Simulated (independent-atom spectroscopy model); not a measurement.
Photoelectron survey of Si₃Rh₅

Material: Si₃Rh₅, density 9.386 g/cm³ (from a DFT-relaxed cell). Simulated without chemical shifts from Dirac-Slater cross sections, dipole angular factors and TPP-2M paths; analyser transmission is flat. The TPP-2M gap parameter is set to 0, which shortens the paths if the solid is an insulator. At this photon energy non-dipole terms are ignored and TPP-2M is extrapolated. Listed are full shells bound by more than 14 eV, with kinetic energy above 150 eV and area above 1 % of the strongest (a doublet is listed only if both partners pass the cuts on binding and kinetic energy, and then whole if its stronger partner passes 1 %); Auger lines and the 2s levels of N, O and F are left out, and shallow levels are bands in real solids.

Input settings:

```yaml
task: "xps"
elements: ["Si", "Rh"]
counts: [3, 5]
density: 9.386   # g/cm^3
photon_energy: 9251.7   # eV
source_analyser_angle: 54.7   # deg
valence_electrons: 57
tpp_gap_parameter: 0.0   # eV
```

Conditions: photon energy 9251.7 eV, 54.7° between source and analyser.

| binding energy (eV) | assignment | relative intensity |
| --- | --- | --- |
| 47.3 | Rh 4p3/2 | 3.4 |
| 50.5 | Rh 4p1/2 | 1.9 |
| 81.4 | Rh 4s | 3.9 |
| 149.7 | Si 2s | 1.3 |
| 307.2 | Rh 3d5/2 | 3.5 |
| 311.9 | Rh 3d3/2 | 2.5 |
| 496.5 | Rh 3p3/2 | 20.6 |
| 521.3 | Rh 3p1/2 | 11.8 |
| 628.1 | Rh 3s | 19.9 |
| 1839.0 | Si 1s | 16.7 |
| 3004.0 | Rh 2p3/2 | 100.0 |
| 3146.0 | Rh 2p1/2 | 56.6 |
| 3412.0 | Rh 2s | 76.8 |

Q: How do the shares of the listed intensity compare with the atomic fractions?

A: Rh: 94.4 % of the intensity, 62.5 % of the atoms; Si: 5.6 % of the intensity, 37.5 % of the atoms. Subshell cross sections and mean free paths differ from peak to peak.
